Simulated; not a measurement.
FeBiO3:
```cif
data_BiFeO3
_chemical_formula_sum 'Fe1 O3 Bi1'
_space_group_name_H-M_alt 'P 1'
_space_group_IT_number 1
_cell_length_a 3.86521
_cell_length_b 3.86521
_cell_length_c 3.86521
_cell_angle_alpha 90.000
_cell_angle_beta 90.000
_cell_angle_gamma 90.000
loop_
_space_group_symop_operation_xyz
  'x, y, z'
loop_
_atom_site_label
_atom_site_type_symbol
_atom_site_fract_x
_atom_site_fract_y
_atom_site_fract_z
_atom_site_occupancy
Fe1 Fe 0.50000 0.50000 0.50000 1
O1 O 0.50000 0.50000 0.00000 1
O2 O 0.00000 0.50000 0.50000 1
O3 O 0.50000 0.00000 0.50000 1
Bi1 Bi 0.00000 0.00000 0.00000 1
```
Starting moments (μB, in the order of the atoms Fe O O O Bi): 2.8 0.1 0.1 0.1 0.0.

Relaxed with PBE.

Which orbitals make up the states near the Fermi level in DFT-PBE with PAW potentials?

Within 0.5 eV of the Fermi level: Fe 3d 71 %, O 2p 17 %, Bi 6p 10 %. Projections are on Löwdin-orthogonalised atomic valence shells; empty p or d shells of many metals are not among them.

Tabulate the density of states.

States/eV per cell of 5 atoms, in 0.25 eV bins, energy from the Fermi level.

```
E (eV)  total  O 2p  Fe 3d  Bi 6p
------  -----  ----  -----  -----
-7.85    0.39  0.25   0.05   0.05
-7.60    1.14  0.75   0.16   0.12
-7.35    2.25  1.39   0.49   0.18
-7.10    2.59  1.59   0.57   0.25
-6.85    4.00  2.36   1.10   0.35
-6.60    4.36  2.88   0.82   0.45
-6.35    5.26  3.61   0.80   0.61
-6.10    4.44  3.02   0.75   0.49
-5.85    3.19  2.09   0.74   0.25
-5.60    3.42  2.25   0.82   0.20
-5.35    3.87  2.53   0.99   0.16
-5.10    2.76  1.81   0.66   0.13
-4.85    2.64  1.74   0.60   0.16
-4.60    2.45  1.58   0.60   0.15
-4.35    2.42  1.56   0.59   0.14
-4.10    2.60  1.67   0.64   0.15
-3.85    3.07  2.00   0.74   0.18
-3.60    3.70  2.72   0.61   0.20
-3.35    4.57  3.75   0.45   0.18
-3.10    4.98  4.32   0.34   0.14
-2.85    4.04  3.43   0.40   0.08
-2.60    3.80  2.73   0.91   0.09
-2.35    4.10  2.47   1.43   0.15
-2.10    4.31  1.97   2.09   0.20
-1.85    2.77  1.12   1.49   0.09
-1.60    1.73  0.70   0.92   0.03
-1.35    0.86  0.25   0.53   0.00
-1.10    0.52  0.16   0.31   0.00
-0.85    0.56  0.16   0.36   0.00
-0.60    1.18  0.20   0.91   0.02
-0.35    1.80  0.29   1.29   0.15
-0.10    2.19  0.38   1.50   0.22
0.15     3.03  0.54   2.11   0.29
0.40     5.43  0.89   3.88   0.56
0.65     2.69  0.58   1.38   0.59
0.90     2.71  0.55   0.97   0.97
1.15     2.39  0.56   0.88   0.77
1.40     2.57  0.63   0.89   0.89
1.65     1.91  0.57   0.62   0.62
1.90     2.43  0.69   0.58   1.06
2.15     2.58  0.65   0.44   1.36
2.40     3.16  0.87   0.43   1.73
2.65     3.65  1.01   0.45   2.06
2.90     4.11  1.12   0.39   2.48
3.15     3.52  1.02   0.37   2.04
3.40     2.01  0.64   0.34   0.98
3.65     1.20  0.41   0.31   0.46
3.90     0.57  0.22   0.23   0.12
4.15     0.00  0.00   0.00   0.00
4.40     0.00  0.00   0.00   0.00
4.65     0.00  0.00   0.00   0.00
```

Space group Pm-3m (cubic perovskite). The workflow started from an entry of the Crystallography Open Database (COD); the relaxed space group is not among those it files for this formula. It is not the phase usual at ambient conditions (space group No. 161). The cell was relaxed with PBE under the symmetry of its start; whether a distortion lowers the energy is not shown. Spin order of the final state: ferromagnetic, chosen from 4 collinear starts compared on coarse meshes (ties went to the first, and starts can fall back to one state), not a proven ground state. No Hubbard U is applied. The compound may be a true metal, but semilocal functionals without U, or a wrong spin order, can also close a gap. Spin–orbit coupling is left out wherever it is not named.

Potentials: the later of the program's two PAW sets.
